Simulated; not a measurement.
MgTi₃N₃O (P4/mmm), relaxed with PBEsol (plane waves, PAW): a = b = 2.9623 Å, c = 8.5520 Å, α = β = γ = 90.00°.

- ΔH_f (eV/atom) = -2.05
- B₀ by P(V) fit (GPa) = 237

### Question
The same phase is relaxed and computed with PBE in the same code. What are the cell and these values now?

### Answer
a = b = 2.991 Å, c = 8.656 Å, α = β = γ = 90.00°.

ΔH_f (eV/atom): -1.89
B₀ by P(V) fit (GPa): 216

Typed or built starts, not in the databases checked: MgTi3N3O, P4/mmm (Pearson symbol tP8). Began spin-polarised and lost the moments: MgTi3N3O, P4/mmm (Pearson symbol tP8) with PBEsol; MgTi3N3O, P4/mmm (Pearson symbol tP8) with PBE. All cells were relaxed under the symmetry of their starts (and spin orders); stability against distortions was not tested throughout.

Potentials: the earlier of the program's two PAW sets. The files were generated under PBE; for other functionals the program regenerates the frozen cores, and for LDA and PBEsol the local potential too.

The program is a plane-wave DFT code.

Formation energies count from the lowest solids of the elements computed at the same level, not from gases.
